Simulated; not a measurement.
Li$_{2}$WS$_{4}$:
```yaml
crystal:
  lattice:
    - [-2.95857, 2.95857, 4.43765]
    - [2.95857, -2.95857, 4.43765]
    - [2.95857, 2.95857, -4.43765]
  atoms:
    - { symbol: Li, position: [0.50000, 0.00000, 0.50000] }
    - { symbol: Li, position: [0.00000, 0.50000, 0.50000] }
    - { symbol: W, position: [0.00000, 0.00000, 0.00000] }
    - { symbol: S, position: [0.64543, 0.07758, 0.00000] }
    - { symbol: S, position: [0.92242, 0.92242, 0.56785] }
    - { symbol: S, position: [0.07758, 0.64543, 0.00000] }
    - { symbol: S, position: [0.35457, 0.35457, 0.43215] }
```

Relaxed with LDA. Special points in fractions of this cell's reciprocal vectors: Γ (0.000, 0.000, 0.000); X (0.000, 0.000, 0.500); P (0.250, 0.250, 0.250); N (0.000, 0.500, 0.000); M (0.500, 0.500, -0.500); S (0.361, 0.639, -0.361); S0 (-0.361, 0.361, 0.361); R (-0.222, 0.222, 0.500); G (0.500, 0.500, -0.222).

Problem. List the band energies nearest the valence-band maximum at these points for plane-wave PAW LDA.

Solution. In eV from the valence-band maximum; about four levels below and three above (degenerate sets whole), none deeper than 8.9 eV; points with the same levels are listed once.

```csv
k,below,above
Γ,-2.05 -1.58 -1.04 -1.04,2.41 2.73 2.76
X,-1.19 -0.58 -0.56 0.00,2.69 2.70 3.23
P,-1.56 -0.57 -0.18 -0.18,2.72 2.81 3.50 3.50
N,-1.50 -0.87 -0.34 -0.27,2.11 2.68 3.24
M,-0.46 -0.37 -0.36 -0.36,1.54 1.82 3.22 3.22
S,-0.70 -0.67 -0.51 -0.20,1.88 2.23 3.19
R,-1.02 -0.59 -0.45 -0.22,2.17 2.48 3.07
```

Space group I-42m. The first step of the workflow began from a Materials Project structure, measured or hypothetical; the Crystallography Open Database copy checked does not list it. Its standing as an ambient phase is unchecked. Symmetry was held in the LDA relaxation; its stability against distortions is not shown here. The run is not spin-polarised. A crystal of weakly bound layers computed without a dispersion correction: the cell and the soft elastic constants depend strongly on that. Scalar-relativistic: spin–orbit coupling is off unless named, which matters more the heavier the elements.

Potentials: the later of the program's two PAW sets.
